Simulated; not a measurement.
Formation energies at 0 K from the unnamed program at the PBEsol level (PAW), against the elements in the same set-up, with no fitted corrections:

```csv
phase,ΔH_f (eV/atom)
"Mn3Ge, Fm-3m (Mn on 8c, Mn on 4b, Ge on 4a)",-0.100
"MnGe, P2_13 (Mn on 4a, Ge on 4a)",-0.141
"Mn5Ge3, P6_3/mcm (Mn on 6g, Mn on 4d, Ge on 6g)",-0.056
```

Q: Is Mn5Ge3, P6_3/mcm (Mn on 6g, Mn on 4d, Ge on 6g) stable against these phases and the elements?

A: The lowest competing mixture is 0.50 Mn3Ge + 0.50 MnGe (fractions of atoms) at -0.121 eV/atom, so at the PBEsol level it lies 65 meV/atom above it and is predicted to decompose. In reality Mn5Ge3 is a well-known stable compound, so this verdict is a miss of the level, not a fact about the material. The full set behind this holds at least three quarters of the ordered compounds of these elements in the selection from the Crystallography Open Database that was checked; others could change the result.

Spin orders computed, not proven ground states: Mn5Ge3, P6_3/mcm (Mn on 6g, Mn on 4d, Ge on 6g) ferromagnetic; Mn3Ge, Fm-3m (Mn on 8c, Mn on 4b, Ge on 4a) ferrimagnetic; MnGe, P2_13 (Mn on 4a, Ge on 4a) ferromagnetic. The P2_13 form of MnGe is made under high pressure, and the Fm-3m cell of Mn3Ge is a hypothetical Heusler-type one (the known bulk forms are hexagonal and tetragonal). All cells were relaxed under the symmetry of their starts (and spin orders); stability against distortions was not tested throughout. Spin–orbit coupling is left out wherever it is not named.

Potentials: the later of the program's two PAW sets.

Formation energies count from the lowest solids of the elements computed at the same level, not from gases.
